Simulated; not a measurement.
**Ba2Cd3P4H2O16 — ¹⁷O NMR of the central transition**

Cell: a measured structure from the Crystallography Open Database (COD), ions relaxed with PBE at fixed cell.

Space group P2_1/c (No. 14); a = 8.0920, b = 9.1506, c = 9.8208 Å, β = 100.87°.

```csv
site,Wyckoff,site symmetry,x,y,z
Ba,4e,1,0.0777,0.0203,0.2333
Cd5,2d,-1,0.5000,0.0000,0.5000
Cd7,4e,1,0.6077,0.1392,0.1078
H,4e,1,0.1080,0.1659,0.5817
P15,4e,1,0.3605,0.2977,0.2721
P19,4e,1,0.8566,0.2161,0.4478
O23,4e,1,0.3889,0.1343,0.3100
O27,4e,1,0.1678,0.3264,0.2295
O31,4e,1,0.4354,0.3996,0.3946
O35,4e,1,0.4448,0.3252,0.1448
O39,4e,1,0.8506,0.3777,0.4959
O43,4e,1,0.0478,0.1629,0.4778
O47,4e,1,0.7526,0.1220,0.5301
O51,4e,1,0.8116,0.2019,0.2894
```

One atom of each set is listed.

Method: Kohn–Sham DFT, PBE, plane waves and PAW (field gradients read without the response of the frozen cores, which leaves them typically 4 to 6 % off), scalar-relativistic, 420 eV cutoff, Γ-centred 3×3×3 k-points, Fermi–Dirac smearing 0.02 eV.

¹⁷O has I = 5/2 and Q = -25.58 mb (Pyykkö 2018); at 9.4 T its Larmor frequency is ν₀ = 54.3 MHz. Only the quadrupole interaction is simulated: positions count from each site's isotropic chemical shift, and shift anisotropy, dipolar and J coupling are left out.

**Question.** What does the ¹⁷O spectrum (static powder) show for each site?

**Answer.** 

| site | first shell | C_Q (MHz) | η | P_Q (MHz) | δ_QIS (ppm) | breadth (kHz) |
| --- | --- | --- | --- | --- | --- | --- |
| O23 | 1 P at 1.55 Å, 1 Cd at 2.27 Å, angle 138°; also 1 Ba at 2.70 Å, 1 Cd at 2.90 Å | -5.63 | 0.20 | 5.66 | -65.3 | 21.4 |
| O27 | 1 P at 1.56 Å; also 1 H at 1.44 Å, 2 Ba at 2.74–2.90 Å | -5.41 | 0.13 | 5.42 | -59.8 | 18.7 |
| O31 | 1 P at 1.55 Å, 2 Cd at 2.22–2.31 Å | -5.66 | 0.88 | 6.35 | -82.2 | 33.3 |
| O35 | 1 P at 1.55 Å, 2 Cd at 2.22–2.24 Å | -5.81 | 0.74 | 6.31 | -81.0 | 32.4 |
| O39 | 1 P at 1.56 Å; also 1 Cd at 2.43 Å, 2 Ba at 2.76–2.84 Å | -5.00 | 0.30 | 5.07 | -52.4 | 18.2 |
| O43 | 1 H at 1.05 Å, 1 P at 1.60 Å, angle 115°; also 1 Ba at 2.78 Å | -6.57 | 0.86 | 7.33 | -109 | 44.3 |
| O47 | 1 P at 1.54 Å, 1 Cd at 2.30 Å, angle 140°; also 1 Cd at 2.66 Å, 1 Ba at 2.79 Å | -5.57 | 0.25 | 5.63 | -64.5 | 21.9 |
| O51 | 1 P at 1.54 Å, 1 Cd at 2.26 Å, angle 145°; also 2 Ba at 2.85–3.07 Å | -5.78 | 0.16 | 5.81 | -68.8 | 22.1 |

δ_QIS = −(ν_Q²/30ν₀²)[I(I+1) − 3/4](1 + η²/3) × 10⁶ ppm with ν_Q = 3|C_Q|/[2I(2I−1)]; it falls as 1/B₀² in ppm, and the breadth as 1/B₀ in kHz.

At O23, O47 and O51 V_zz points along the shorter of its two bonds, to P (within 6°) in each case. At O27 and O39 V_zz points along its bond to P (within 7°) in each case. At O35 V_zz points along its shortest bond, to P (within 4°).

Without spin–orbit coupling (the program notes it for Cd) the gradients can shift by some per cent, and by up to a factor of two, as the program warns. The entry's hydrogen positions were far off; the other atoms hardly move on relaxation.

The run took 63 s of wall time (4.1 min of CPU time) and 4.1 GiB at its peak, on 4 threads of Arm Neoverse V2 (aarch64; 8 cores open to the job, memory cap 8.0 GiB, no GPU), a shared host with a load of 0.5 a core.
